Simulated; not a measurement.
TaRu (CsCl type, Pm-3m) is relaxed with LDA in a plane-wave PAW code. What lattice parameters of the conventional cell result?

a = 3.118 Å.

The first step of the workflow began from a Materials Project structure, measured or hypothetical; the Crystallography Open Database files this formula in space group No. 221, but the cells were not matched. Its standing as an ambient phase is unchecked. The cell was relaxed with LDA under the symmetry of its start. At this level the phase is mechanically unstable. The run is not spin-polarised. Spin–orbit coupling is left out wherever it is not named.

Potentials: the later of the program's two PAW sets.
